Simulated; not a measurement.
Input file for the program:

Input:
```yaml
crystal:
  lattice:
    - [4.0311129576, 0.0, 0.0]
    - [0.0, 4.0311129576, 0.0]
    - [0.0, 0.0, 4.0311129576]
  atoms:
    - { symbol: Sc, position: [0.0, 0.0, 0.0] }
    - { symbol: Al, position: [0.5, 0.0, 0.5] }
    - { symbol: Al, position: [0.0, 0.5, 0.5] }
    - { symbol: Al, position: [0.5, 0.5, 0.0] }
kpoints:
  mp_grid: { grid: [10, 10, 10] }
hamiltonian:
  xc: lda
  pseudopotentials: { paw: { folder: ./paw }, kind: paw }
scf:
  occupations: { method: fermi_dirac, width: 0.1 }
phonons:
  method: dfpt
  response_accuracy: low
  eigenvectors: true
  rigid_motions: translations
```

Output (shortened):

```
Pseudopotential: Sc, paw, valence charge 11
Pseudopotential: Al, paw, valence charge 3
Functional definition: SPW92
Crystal: 4 atoms, lattice volume = 65.505 Å³
Basis set: ecut = 420 eV, 1309 PW (Γ), exchange–correlation on 54×54×54 points (8 copies of the dense FFT grid, shifted against one another)
Bands: 14, of which v1, the nominal top of the filled ones, is band 10 counted from 1 (9 counted from 0)
Symmetry: 48 space group operations
k-points: 216 of 1000 (irreducible under 8 space group operations)
SCF iter   1: F=—  HF=-3630.062836 eV  |F-HF|=—  |Δ(HF+E_count)|=         —  Δρ=2.63e-2  dr2=9.84e-1  ethr=3.10e-3  ⟨swp⟩=5.4  Hψ=16397  notcnv=0
preconditioner: auto → Kerker (q_TF=auto, 2.239 Å⁻¹)
SCF iter   2: F=—  HF=-3629.799036 eV  |F-HF|=—  |Δ(HF+E_count)|=   2.64e-1  Δρ=1.64e-2  dr2=2.79e-1  ethr=3.10e-3  ⟨swp⟩=2.0  Hψ=5411  notcnv=0
SCF iter   3: F=—  HF=-3629.673272 eV  |F-HF|=—  |Δ(HF+E_count)|=   1.26e-1  Δρ=5.93e-3  dr2=4.13e-2  ethr=1.40e-3  ⟨swp⟩=3.0  Hψ=5667  notcnv=0
SCF iter   4: F=—  HF=-3629.660834 eV  |F-HF|=—  |Δ(HF+E_count)|=   1.24e-2  Δρ=1.01e-3  dr2=4.70e-4  ethr=2.07e-4  ⟨swp⟩=2.1  Hψ=4874  notcnv=0
SCF iter   5: F=—  HF=-3629.660647 eV  |F-HF|=—  |Δ(HF+E_count)|=   1.87e-4  Δρ=1.14e-4  dr2=9.80e-6  ethr=2.35e-6  ⟨swp⟩=2.7  Hψ=4390  notcnv=0
SCF iter   6: F=—  HF=-3629.660645 eV  |F-HF|=—  |Δ(HF+E_count)|=   1.92e-6  Δρ=1.36e-5  dr2=6.74e-8  ethr=4.90e-8  ⟨swp⟩=2.1  Hψ=3712  notcnv=0
SCF iter   7: F=—  HF=-3629.660644 eV  |F-HF|=—  |Δ(HF+E_count)|=   4.11e-7  Δρ=2.02e-6  dr2=1.91e-9  ethr=3.37e-10  ⟨swp⟩=1.5  Hψ=3298  notcnv=0
SCF iter   8: F=—  HF=-3629.660644 eV  |F-HF|=—  |Δ(HF+E_count)|=  1.35e-10  Δρ=2.61e-7  dr2=5.80e-11  ethr=9.56e-12  ⟨swp⟩=1.4  Hψ=3262  notcnv=0
SCF iter   9: F=-3629.660644 eV  HF=-3629.660644 eV  |F-HF|=2.27e-12  |Δ(HF+E_count)|=  1.59e-11  Δρ=5.93e-8  dr2=2.64e-12  ethr=1.00e-12  ⟨swp⟩=4.9  Hψ=11212  notcnv=0
SCF 1 converged in 9 iterations: F = -3629.660644 eV  dr2 = 2.64e-12
DFPT response loops at Γ: preconditioner auto → Kerker (q_TF=auto, 2.239 Å⁻¹) (partly filled bands, converged f_vac=0.000) …
SCF converged after 9 iterations
Free energy (F): -3629.660644 eV
Harris-Foulkes:  -3629.660644 eV  (|F-HF|=2.27e-12)
Internal energy: -3629.618173 eV  (E = F + TS)
E sigma→0 (E₀):  -3629.639409 eV
Entropy (-TS):   -0.042471 eV (-10.618 meV/atom)
Fermi energy:    9.425538 eV
--- Per-component energies (eV) ---
  E_band       = -118.952107
  E_kinetic    = 282.109825
  E_local      = -998.175192  (includes V_loc(G=0)·N_el)
  E_nonlocal   = 178.414064
  E_hartree    = 400.905172
  E_xc         = -199.913782
  E_vxc        = -197.122289  (∫ρ·V_xc dr)
  E_paw        = -2281.240698  (= ΣΔE_a)
  E_vpaw       = -185.988826  (= ΣTr[D̂ρ^β])
  E_aug_tail   = 0.000012  (compensation charges beyond the density's cutoff)
  E_ewald      = -1012.189648
  E_core_change = 0.472073  (= ΣΔE_core)
  E_smearing   = -0.042471  (= −TS)
  E_closure    = 0.000000  (closes the sum)
  Σ components = -3629.660644   (vs F -3629.660644, Δ=0.00e0)
  [band-id]    e_kinetic+e_local+e_nonlocal+2·e_hartree+e_vxc+e_vpaw+e_augmentation_tail = -118.952062   (vs E_band -118.952107, Δ=4.45e-5)
--- Band table (eV; the first three rows and the last of 216) ---
  k-point 0: bands = ["-38.9253", "-17.9195", "-17.9195", "-17.9195", "-0.7763", "6.7353", "6.7353", "7.6310", "7.6310", "7.6310", "10.7051", "10.7116", "10.7116", "10.7116"]
  k-point 1: bands = ["-38.9251", "-17.9234", "-17.9192", "-17.9192", "-0.6812", "5.9841", "6.8082", "7.6366", "7.6366", "8.1217", "10.6642", "10.6642", "10.7421", "11.1037"]
  k-point 2: bands = ["-38.9247", "-17.9336", "-17.9184", "-17.9184", "-0.3990", "4.8227", "7.0198", "7.6480", "7.6480", "8.7471", "10.5698", "10.5698", "10.8248", "11.9203"]
  k-point 215: bands = ["-38.9204", "-17.9489", "-17.9489", "-17.9489", "4.5472", "4.5472", "4.5472", "4.8537", "6.4918", "6.4918", "6.4918", "10.4710", "12.0683", "12.0683"]
--- Phonons (Γ-DFPT): 3 representative perturbations + reference, on 216 of 1000 k-points (Σ response iterations 9) ---
  ASR residual: 6.203e-4 → 0.000e0 eV/Å²; symmetrization residual: 4.746e-5 eV/Å²
  ASR residual per site (eV/Å²): 6.20e-4 5.38e-5 5.38e-5 5.38e-5
  Γ frequencies (cm⁻¹): 0.00 0.00 0.00 247.48 247.48 247.48 261.98 261.98 261.98 342.30 342.30 342.30
  non-analytic LO–TO correction: not included (Born effective charges unavailable; polar crystals: no LO–TO splitting at Γ)
```

Cost: around 70 core-seconds (rough) on shared cores.

Space group Pm-3m (Cu3Au type). The LDA relaxation kept the symmetry of its start. No spin polarisation was allowed. As this level gives no gap, phonon frequencies hold no LO–TO term and depend on the k-mesh and smearing (Fermi–Dirac, 0.1 eV here).

Potentials: the earlier of the program's two PAW sets. The files were generated under PBE; for other functionals the program regenerates the frozen cores, and for LDA and PBEsol the local potential too.

The program is a plane-wave DFT code.
